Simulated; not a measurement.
Mg$_{2}$Sn (fluorite or antifluorite type, Fm-3m) at seven volumes, the unnamed program at the r²SCAN level (PAW), scaled uniformly. One row is withheld.

```
V (Å³/atom)  P (GPa)
-----------  -------
23.433          5.27
24.206          3.24
24.978             ?
25.751         -0.01
26.523         -1.29
27.296         -2.39
28.068         -3.33
```

Question: Fit the shown pressures and predict the withheld one.

Answer: P = (3/2)B₀(x^(7/2) − x^(5/2))[1 + (3/4)(B′ − 4)(x − 1)] with x = (V₀/V)^(2/3). Least squares on the six rows gives V₀ = 25.747 Å³/atom, B₀ = 46.1 GPa, B′ = 4.12. At V = 24.978, x = 1.0204 and P = 1.49 GPa. The run itself gave 1.49 GPa.

The cell was relaxed with r²SCAN under the symmetry of its start; of distortions, only those at the zone centre were tested. Scalar-relativistic: spin–orbit coupling is off unless named, which matters more the heavier the elements.

Potentials: the later of the program's two PAW sets.
